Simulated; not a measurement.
Mg3Se and its competing phases

The calculation used DFT PBE, scalar-relativistic, plane waves, PAW. Settings: cutoff 420 eV, Γ-centred meshes spaced at most about 0.3 Å⁻¹, and about 0.25 Å⁻¹ or finer for metals (2π included), Gaussian smearing. No spin polarisation.

The zero of energy is the elements' standard structures at the same level; no fitted shifts are applied.

These are static total energies at zero pressure. The reference form of Se is held partly by dispersion forces, which this level lacks.

The competitors are the elements and 2 reference phases of this chemical system (from databases or known types: MgSe, MgSe2), relaxed at the same level; other known phases may be missing.

The candidate was reached from: random cell.

```cif
data_structure
_symmetry_space_group_name_H-M 'P4/mmm'
_symmetry_Int_Tables_number 123
_cell_length_a 5.8605
_cell_length_b 5.8605
_cell_length_c 2.9444
_cell_angle_alpha 90.000
_cell_angle_beta 90.000
_cell_angle_gamma 90.000
_cell_volume 101.13
loop_
_atom_site_label
_atom_site_type_symbol
_atom_site_symmetry_multiplicity
_atom_site_Wyckoff_symbol
_atom_site_fract_x
_atom_site_fract_y
_atom_site_fract_z
_atom_site_occupancy
Mg1 Mg 2 f 0.00000 0.50000 0.00000 1
Mg2 Mg 1 a 0.00000 0.00000 0.00000 1
Se1 Se 1 c 0.50000 0.50000 0.00000 1
```

The lowest competing mixture at this composition:

```tsv
phase	space group	source	share of atoms	ΔE_f (eV/atom)
Mg	-	element	0.5000	-0.0019
MgSe	P6_3mc (No. 186)	Materials Project	0.5000	-1.261
```

The lowest database cell of Mg (-0.0019) lies slightly below the reference, hence the non-zero entry.

Task: What are the hull's energy here, the candidate's formation energy and its margin?

Result: The hull lies at -0.631 eV/atom, the weighted sum of the last column. The candidate has 0.075 eV/atom, which is 0.71 eV/atom above it. The candidate matches no cell in the subsets of the Crystallography Open Database and the Materials Project at hand. The margin is far too high for a likely synthesis.
